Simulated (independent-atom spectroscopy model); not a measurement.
**Angle-resolved photoemission from 7.4 nm Ti on SiO₂**

Simulated: angle-resolved photoelectron peak ratio of a uniform film on a substrate, with effective attenuation lengths from TPP-2M inelastic mean free paths (nominal band gaps) corrected for elastic scattering by the single-scattering albedo, Dirac-Hartree-Slater cross sections, magic-angle geometry in the dipole approximation. Angles are from the surface normal. Film Ti (4.33 g/cm³) on SiO₂ (2.2 g/cm³), photon energy 1486.7 eV, peaks Ti 2p3/2 (film) and O 1s (substrate).

Attenuation lengths: 1.86 nm for the film peak in the film, 1.74 nm for the substrate peak in the film and 2.59 nm in the substrate.

The ratio is R = R∞·[1 − exp(−d/(L_f cos θ))]/exp(−d/(L_s cos θ)), with L_f and L_s the first two lengths and R∞ = 1.547 the ratio of the bulk signals, which holds the third.

| emission angle (°) | film/substrate ratio |
| --- | --- |
| 0 | 108 |
| 10 | 115 |
| 20 | 142 |
| 30 | 210 |
